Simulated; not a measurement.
Input:

Input:
```yaml
crystal:
  lattice:
    - [4.44, 0.0, 0.0]
    - [0.0, 4.44, 0.0]
    - [0.0, 0.0, 4.44]
  atoms:
    - { symbol: Si, position: [0.0, 0.5, 0.5] }
    - { symbol: Si, position: [0.5, 0.0, 0.5] }
    - { symbol: Si, position: [0.0, 0.0, 0.0] }
    - { symbol: Si, position: [0.5, 0.5, 0.0] }
    - { symbol: N, position: [0.591, 0.909, 0.091] }
    - { symbol: N, position: [0.091, 0.591, 0.909] }
    - { symbol: N, position: [0.591, 0.591, 0.591] }
    - { symbol: N, position: [0.409, 0.409, 0.409] }
    - { symbol: N, position: [0.909, 0.091, 0.591] }
    - { symbol: N, position: [0.909, 0.409, 0.091] }
    - { symbol: N, position: [0.091, 0.909, 0.409] }
    - { symbol: N, position: [0.409, 0.091, 0.909] }
kpoints:
  mp_grid: { grid: [6, 6, 6] }
hamiltonian:
  xc: r2scan
  pseudopotentials: { paw: { folder: ./paw }, kind: paw }
scf:
  occupations: { method: gaussian, width: 0.05 }
relax:
  f_tol: 0.02
  max_steps: 150
  cell: {}
output: { eigenvalues: true }
```

Output (shortened):

```
Pseudopotential: Si, paw, valence charge 4
Pseudopotential: N, paw, valence charge 5
Functional definition: r2SCAN
Crystal: 12 atoms, lattice volume = 87.528 Å³
Basis set: ecut = 500 eV, 2205 PW (Γ), exchange–correlation on 144×144×144 points (64 copies of the dense FFT grid, shifted against one another)
Bands: 40, of which v1, the nominal top of the filled ones, is band 28 counted from 1 (27 counted from 0)
Symmetry: 24 space group operations
Space group: Pa-3 (ITA 205), of the structure as read, at distance tolerance 4.4e-5 Å
k-points: 24 of 216
SCF 1 converged in 7 iterations: F = -5641.976988 eV  dr2 = 4.94e-9
relax step   1: F+E_penalty+E_count = -5641.97698764 eV  Δ(F+E_penalty+E_count) = +0.000e0 eV  max|allowed force component| = 1.289e0 eV/Å  Δτ_max = 0.0000 Å  P = +3.535 GPa  Ω = 87.528 Å³  (7 SCF iters, dr2 threshold 1.00e-7 eV, accepted)
Crystal: 12 atoms, lattice volume = 87.621 Å³
SCF 2 converged in 5 iterations: F = -5642.186715 eV  dr2 = 9.44e-8
relax step   2: F+E_penalty+E_count = -5642.18671499 eV  Δ(F+E_penalty+E_count) = -2.097e-1 eV  max|allowed force component| = 6.642e-1 eV/Å  Δτ_max = 0.0155 Å  P = +1.250 GPa  Ω = 87.621 Å³  energy of the carried Pulay correction = -5.029e-5 eV  (5 SCF …
Crystal: 12 atoms, lattice volume = 87.489 Å³
SCF 3 converged in 5 iterations: F = -5642.273923 eV  dr2 = 9.55e-8
relax step   3: F+E_penalty+E_count = -5642.27392291 eV  Δ(F+E_penalty+E_count) = -8.721e-2 eV  max|allowed force component| = 1.052e-1 eV/Å  Δτ_max = 0.0168 Å  P = +0.333 GPa  Ω = 87.489 Å³  energy of the carried Pulay correction = +2.158e-5 eV  (5 SCF …
Crystal: 12 atoms, lattice volume = 87.502 Å³
SCF 4 converged in 4 iterations: F = -5642.276424 eV  dr2 = 1.73e-7
relax step   4: F+E_penalty+E_count = -5642.27642450 eV  Δ(F+E_penalty+E_count) = -2.502e-3 eV  max|allowed force component| = 1.063e-2 eV/Å  Δτ_max = 0.0031 Å  P = +0.069 GPa  Ω = 87.502 Å³  energy of the carried Pulay correction = +1.421e-5 eV  (4 SCF …
Crystal: 12 atoms, lattice volume = 87.514 Å³
SCF 5 converged in 4 iterations: F = -5642.276447 eV  dr2 = 2.48e-9
relax step   5: F+E_penalty+E_count = -5642.27644692 eV  Δ(F+E_penalty+E_count) = -2.242e-5 eV  max|allowed force component| = 2.292e-4 eV/Å  Δτ_max = 0.0003 Å  P = -0.002 GPa  Ω = 87.514 Å³  energy of the carried Pulay correction = +7.572e-6 eV  (4 SCF …
Crystal: 12 atoms, lattice volume = 87.514 Å³
SCF 6 converged in 3 iterations: F = -5642.276447 eV  dr2 = 3.66e-11
relax step   6: F+E_penalty+E_count = -5642.27644692 eV  Δ(F+E_penalty+E_count) = -3.847e-10 eV  max|allowed force component| = 2.437e-4 eV/Å  Δτ_max = 0.0000 Å  P = +0.003 GPa  Ω = 87.514 Å³  stress off target by 2.93e-3 GPa  SCF on the basis re-selected at …
SCF converged after 3 iterations
Stability not checked: this state was not tested for a lower state beside it, because too few of the mixer's solves of this state at the end of the SCF gave a …
Free energy (F): -5642.276447 eV
Harris-Foulkes:  -5642.276447 eV  (|F-HF|=1.09e-11)
Internal energy: -5642.276447 eV  (E = F + TS)
E sigma→0 (E₀):  -5642.276447 eV
Fermi energy:    15.691949 eV
--- Per-component energies (eV) ---
  E_band       = 243.861354
  E_kinetic    = 1250.531027
  E_local      = -1147.915598  (includes V_loc(G=0)·N_el)
  E_nonlocal   = 353.612192
  E_hartree    = 403.028286
  E_xc         = -696.104370
  E_vxc        = -890.968424  (∫ρ·V_xc dr)
  E_paw        = -3111.804159  (= ΣΔE_a)
  E_vpaw       = -175.190381  (= ΣTr[D̂ρ^β])
  E_aug_tail   = 0.000059  (compensation charges beyond the density's cutoff)
  E_vtau       = 47.735849  (kinetic-family band-sum trace: ∫τ·v_τ [+ j·A + Jᵃ·Aᵃ] dr)
  E_ewald      = -2693.081633
  E_core_change = -0.542251  (= ΣΔE_core)
  E_smearing   =  0.000000  (= −TS)
  E_closure    =  0.000000  (closes the sum)
  Σ components = -5642.276447   (vs F -5642.276447, Δ=0.00e0)
--- Forces (eV/Å), atoms counted from 1 ---
  atom   1  Si     0.00000000     0.00000000     0.00000000
  atom   2  Si     0.00000000     0.00000000     0.00000000
  atom   3  Si     0.00000000     0.00000000     0.00000000
  atom   4  Si     0.00000000     0.00000000     0.00000000
  atom   5  N      0.00024372    -0.00024372     0.00024372
  atom   6  N      0.00024372     0.00024372    -0.00024372
  atom   7  N      0.00024372     0.00024372     0.00024372
  atom   8  N     -0.00024372    -0.00024372    -0.00024372
  atom   9  N     -0.00024372     0.00024372     0.00024372
  atom  10  N     -0.00024372    -0.00024372     0.00024372
  atom  11  N      0.00024372    -0.00024372    -0.00024372
  atom  12  N     -0.00024372     0.00024372    -0.00024372
  max |Σ_I F_I| component: 9.24e-18 eV/Å
--- Stress (GPa, compression-positive) ---
        0.002927       0.000000       0.000000
        0.000000       0.002927       0.000000
        0.000000       0.000000       0.002927
  P = ⅓ Tr σ = 0.0029 GPa (0.029 kbar)
--- Band table (eV; the first three rows and the last of 24) ---
  k-point 0: bands = ["-9.6090", "-6.3060", "-6.3060", "-6.3060", "-1.6191", "-1.6191", "-1.6191", "0.4949", "4.5014", "4.5014", "4.5014", "5.2561", "5.2561", "5.2561", "5.5932", "5.5932", "5.5964", "6.7751", "6.7751", "6.7751", "8.4572", "8.4572", "8.4572", …
  k-point 1: bands = ["-9.4584", "-6.6729", "-6.2764", "-6.2759", "-1.5224", "-1.5162", "-1.3769", "0.2601", "3.6430", "3.8856", "4.3461", "4.4144", "5.1641", "5.3799", "5.7877", "6.2515", "6.6386", "6.6695", "7.4261", "7.6359", "8.0417", "8.5447", "8.8425", …
  k-point 2: bands = ["-9.0183", "-7.4787", "-6.2149", "-6.2141", "-1.2506", "-1.2467", "-1.0113", "-0.2723", "2.9627", "3.2666", "3.4145", "3.8573", "5.1000", "5.5410", "6.0653", "6.8054", "7.2592", "7.3697", "7.6104", "8.6379", "8.9726", "9.2280", "9.3889", …
  k-point 23: bands = ["-7.0614", "-7.0614", "-7.0614", "-7.0614", "-2.3991", "-2.3991", "-2.3991", "-2.3991", "5.1760", "5.1760", "5.1760", "5.1760", "6.3053", "6.3053", "6.3053", "6.3053", "8.7020", "8.7020", "8.7020", "8.7020", "9.9483", "9.9483", …
--- Relaxed structure (5 steps of the walk, 5 accepted, 1 SCFs on fresh bases) ---
  F+E_penalty+E_count = -5642.27644692 eV   max|allowed force component| = 2.437e-4 eV/Å   (the final SCF, on the basis selected at the relaxed cell)
  cell:  # Å, volume = 87.5145 Å³
    - [4.439765178232381, 0.0, 0.0]
    - [0.0, 4.439765178232381, 0.0]
    - [0.0, 0.0, 4.439765178232381]
  atoms:
    - { symbol: Si, position: [0.0, 0.5, 0.5] }
    - { symbol: Si, position: [0.5, 0.0, 0.5] }
    - { symbol: Si, position: [0.0, 0.0, 0.0] }
    - { symbol: Si, position: [0.5, 0.5, 0.0] }
    - { symbol: N, position: [0.5956582637632053, 0.9043417362367947, 0.0956582637632054] }
    - { symbol: N, position: [0.0956582637632054, 0.5956582637632053, 0.9043417362367947] }
    - { symbol: N, position: [0.5956582637632053, 0.5956582637632053, 0.5956582637632053] }
    - { symbol: N, position: [0.4043417362367946, 0.4043417362367946, 0.4043417362367946] }
    - { symbol: N, position: [0.9043417362367947, 0.0956582637632054, 0.5956582637632053] }
    - { symbol: N, position: [0.9043417362367947, 0.4043417362367946, 0.0956582637632054] }
    - { symbol: N, position: [0.0956582637632054, 0.9043417362367947, 0.4043417362367946] }
    - { symbol: N, position: [0.4043417362367946, 0.0956582637632054, 0.9043417362367947] }
```

Cost: around 60 core-seconds (rough) on shared cores.

The start of the workflow was typed in or built on a structure type; neither database checked (COD, Materials Project) lists it. Whether it is the stable phase at ambient conditions was not checked. Symmetry was held in the r²SCAN relaxation; whether a distortion lowers the energy is not shown.

Potentials: the earlier of the program's two PAW sets. The files were generated under PBE; for other functionals the program regenerates the frozen cores, and for LDA and PBEsol the local potential too.

The program is a plane-wave DFT code.
